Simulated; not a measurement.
## AcAs in the rocksalt structure

Computed with an electronic-structure code (plane waves, PAW, 600 eV cutoff): r²SCAN, scalar-relativistic, no spin polarisation, Γ-centred 10×10×10 mesh, 0.05 eV Gaussian smearing; PAW files: the program's generated set soft_2.

```yaml
crystal:
  lattice:
    - [0.00000, 3.22124, 3.22124]
    - [3.22124, 0.00000, 3.22124]
    - [3.22124, 3.22124, 0.00000]
  atoms:
    - { symbol: Ac, position: [0.50000, 0.50000, 0.50000] }
    - { symbol: As, position: [0.00000, 0.00000, 0.00000] }
```

The cell came from substitution into a structure type; whether the compound takes it is for experiment to say.

Cell and atoms are those of this level's equilibrium.

Elastic constants come from the stress of slightly strained cells with relaxed atoms, in GPa, Voigt order xx, yy, zz, yz, xz, xy in the Cartesian frame of the vectors above.

Problem. Give the elastic tensor.

Solution. 
```
147  22  22   0   0   0
 22 147  22   0   0   0
 22  22 147   0   0   0
  0   0   0  31   0   0
  0   0   0   0  31   0
  0   0   0   0   0  31
```

Problem. Is the crystal mechanically stable, and what are its polycrystalline moduli?

Solution. Stable against homogeneous strain: the smallest eigenvalue of the tensor is 31 GPa. Hill averages: K = 64 GPa, G = 41 GPa, E = 101 GPa, ν = 0.24.

For a cubic crystal three numbers say it all: C11 = 146.7, C12 = 22.4, C44 = 30.9 GPa. K = (C11 + 2C12)/3 = 63.8 GPa. The two shear moduli are C44 and C′ = (C11 − C12)/2 = 62.1 GPa, so Zener's ratio C44/C′ is 0.50: the crystal is stiffest along ⟨100⟩ and softest along ⟨111⟩. The Cauchy pressure C12 − C44 is -8.5 GPa; pair forces would make it zero if every atom sat on a centre of inversion, as here.

The equation of state, an independent route, gives B0 = 64 GPa, against 64 GPa here.

Run time: 98 s on 2 threads of Arm Neoverse V1 (shared host), peak memory 1.1 GiB.

Scalar-relativistic only: spin–orbit splittings of the heavy atoms' levels are missing.
